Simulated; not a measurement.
What does the program print for the nuclei with this input?

The cell is a computed structure from the Materials Project (it need not be an observed phase), atoms as given.

```yaml
crystal:
  lattice:
    - [3.337927, -6.435825, 0.0]
    - [3.337927, 6.435825, 0.0]
    - [-2.419102, 0.0, 5.277651]
  atoms:
    - { symbol: Cu, position: [0.0, 0.0, 0.0] }
    - { symbol: Cu, position: [0.0, 0.0, 0.5] }
    - { symbol: H, position: [0.411185, 0.180042, 0.787083] }
    - { symbol: H, position: [0.819958, 0.588815, 0.712917] }
    - { symbol: H, position: [0.401736, 0.145089, 0.491715] }
    - { symbol: H, position: [0.854911, 0.598264, 0.008285] }
    - { symbol: H, position: [0.088984, 0.711678, 0.912473] }
    - { symbol: H, position: [0.288322, 0.911016, 0.587527] }
    - { symbol: H, position: [0.711678, 0.088984, 0.412473] }
    - { symbol: H, position: [0.911016, 0.288322, 0.087527] }
    - { symbol: H, position: [0.145089, 0.401736, 0.991715] }
    - { symbol: H, position: [0.598264, 0.854911, 0.508285] }
    - { symbol: H, position: [0.180042, 0.411185, 0.287083] }
    - { symbol: H, position: [0.588815, 0.819958, 0.212917] }
    - { symbol: Br, position: [0.63664, 0.36336, 0.25] }
    - { symbol: Br, position: [0.36336, 0.63664, 0.75] }
    - { symbol: "N", position: [0.304835, 0.06384, 0.599867] }
    - { symbol: "N", position: [0.93616, 0.695165, 0.900133] }
    - { symbol: "N", position: [0.06384, 0.304835, 0.099867] }
    - { symbol: "N", position: [0.695165, 0.93616, 0.400133] }
kpoints:
  mp_grid: { grid: [5, 5, 5] }
scf:
  occupations: { method: fermi_dirac, width: 0.02 }
hamiltonian:
  xc: r2scan
  pseudopotentials: { kind: paw }
output:
  forces: true
  stress: true
  populations: true
  efg:
    quadrupole_moments_barn: { Cu: -0.22, H: 0.00285783, Br: 0.2579, "N": 0.02044 }
    contact_densities: true
```

```sh
dft run input.yaml --threads 1 --pin off --max-ram 2560MiB --backend cpu --events-out ev --progress --plain --runs-dir out
```

Of the output, the block on the nuclei alone is shown; the set-up, the SCF iterations, energies, forces and stress are cut. One atom of each set with nearly equal values is shown.

```
--- PAW observables at the nuclei: V_zz in 10²¹ V/m², potentials from the cell's mean, atoms counted from 1 ---
  atom   1  Cu V_zz =   -11.660530   η = 0.2916   by run symmetry: allowed   C_q = +62.0291 MHz
            electrostatic potential = -3750.447442 V   contact ρ = 147420.678242 e/Å³
  atom   3  H  V_zz =    +3.055333   η = 0.0713   by run symmetry: allowed   C_q = +0.2111 MHz
            electrostatic potential = -35.485942 V   contact ρ = 2.998851 e/Å³
  atom   5  H  V_zz =    +2.993831   η = 0.0731   by run symmetry: allowed   C_q = +0.2069 MHz
            electrostatic potential = -35.427245 V   contact ρ = 2.990912 e/Å³
  atom   7  H  V_zz =    +3.158034   η = 0.0740   by run symmetry: allowed   C_q = +0.2182 MHz
            electrostatic potential = -35.446346 V   contact ρ = 3.030061 e/Å³
  atom  15  Br V_zz =    +4.938879   η = 0.4140   by run symmetry: allowed   C_q = +30.7988 MHz
            electrostatic potential = -4904.102381 V   contact ρ = 292997.042593 e/Å³
  atom  17  N  V_zz =    -4.295101   η = 0.0836   by run symmetry: allowed   C_q = -2.1228 MHz
            electrostatic potential = -507.408152 V   contact ρ = 1408.056108 e/Å³
```

The run took 1.8 min of wall time (1.8 min of CPU time) and 1.2 GiB at its peak, on 1 thread of Arm Neoverse V1 (aarch64; 8 cores open to the job, memory cap 2.5 GiB, no GPU), a shared host with a load of 0.7 a core.

The largest force is 0.4 eV/Å, so the atoms aren't at the calculated equilibrium and relaxing them would move these values. Semilocal functionals underestimate gradients at Cu(I) with two or three neighbours, in Cu₂O by a fifth to nearly a half. The lattice is static: at room temperature NH₃ may turn and average the couplings of its hydrogen.
